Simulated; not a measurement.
This run works on a generated trial structure, not on a known crystal.

Input and command of a plane-wave DFT calculation:

```yaml
crystal:
  lattice:
    - [3.74877646, 0.0, 0.0]
    - [0.0, 5.48159622, 0.0]
    - [0.0, 0.0, 5.03052895]
  atoms:
    - { symbol: Tm, position: [0.5, 0.09983261, 0.75] }
    - { symbol: Tm, position: [0.5, 0.90016739, 0.25] }
    - { symbol: O, position: [0.16755158, 0.67120875, 0.02174293] }
    - { symbol: O, position: [0.83244842, 0.32879125, 0.52174293] }
    - { symbol: O, position: [0.16755158, 0.32879125, 0.97825707] }
    - { symbol: O, position: [0.83244842, 0.67120875, 0.47825707] }
basis:
  ecutwfc: 690
kpoints:
  mp_grid: { grid: [4, 3, 3] }
hamiltonian:
  xc: pbe
  pseudopotentials:
    kind: paw
    paw: { Tm: "pseudopotentials/pbe/nc/lanthanide_3plus/Tm.nc.paw" }
scf:
  occupations: { method: gaussian, width: 0.2 }
  lower_state_search: "off"
output:
  forces: true
  stress: true
  eigenvalues: true
relax:
  adjacent_minimum: "off"
  f_tol: 0.08
  max_steps: 16
  cell: { stress_tol: 0.8 }
```

```bash
dft run input.yaml --threads 1 --pin off --max-ram 2816MiB --backend cpu --events-out ev --progress --plain --runs-dir out
```

Processor: Arm Neoverse V2, 1 thread, on a host shared with other jobs.

Estimate time, memory and problem size.

About 82 s, peak memory 0.36 GiB. It solves 29 bands at 12 k points (after reduction by symmetry) with about 3419 plane waves (on the last cell), in 77 SCF iterations over 13 ionic steps.

With its 4f electrons in the core of a norm-conserving potential, the lanthanide is trivalent by construction, without f bands, f moments or other valences.
